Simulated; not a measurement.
Crystals of one structure type (rock salt) and one family of elements, relaxed and computed with an electronic-structure code at the PBE level (PAW).

```json
[
 {"crystal": "RbI", "gap (eV)": "3.78", "ε∞": "2.71"},
 {"crystal": "NaBr", "gap (eV)": "4.07", "ε∞": "2.83"},
 {"crystal": "LiI", "gap (eV)": "4.24", "ε∞": "?"},
 {"crystal": "CsCl", "gap (eV)": "4.84", "ε∞": "2.36"},
 {"crystal": "RbF", "gap (eV)": "5.51", "ε∞": "2.06"}
]
```

### Question
Fit a straight line to ln ε∞ against ln E_g and predict the withheld value.

### Answer
Least squares on the 4 shown rows: ln ε∞ = -0.81 × ln E_g + (2.123), with a scatter of 4 %. For LiI this gives 2.59. The run itself gave 4.12, outside the scatter: the line misses something about this case.

Not the usual ambient phase: CsCl, rock salt. All cells were relaxed under the symmetry of their starts (and spin orders); stability against distortions was not tested throughout. Scalar-relativistic: spin–orbit coupling is off unless named, which matters more the heavier the elements.

Potentials: the later of the program's two PAW sets.
